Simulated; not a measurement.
MgCu3H (anti-perovskite, space group No. 221) under volume change, the unnamed program at the PBEsol level (PAW), scaled uniformly.

```csv
V (Å³/atom),E − E(relaxed) (meV/atom),P (GPa)
9.829,38.1,13.72
10.153,16.0,8.36
10.477,3.8,3.83
10.801,0.0,0.00
11.125,3.4,-3.24
11.449,12.8,-5.97
11.773,27.2,-8.28
```

Task: What does a third-order Birch–Murnaghan fit give for V₀, B₀ and B′?

Result: V₀ = 10.80 Å³/atom, B₀ = 117 GPa, B′ = 4.6.

Space group Pm-3m (anti-perovskite). The start of the workflow was typed in or built on a structure type; neither database checked (COD, Materials Project) lists it. Whether it is the stable phase at ambient conditions was not checked. Symmetry was held in the PBEsol relaxation; whether a distortion lowers the energy is not shown. The run is not spin-polarised.

Potentials: the earlier of the program's two PAW sets. The files were generated under PBE; for other functionals the program regenerates the frozen cores, and for LDA and PBEsol the local potential too.
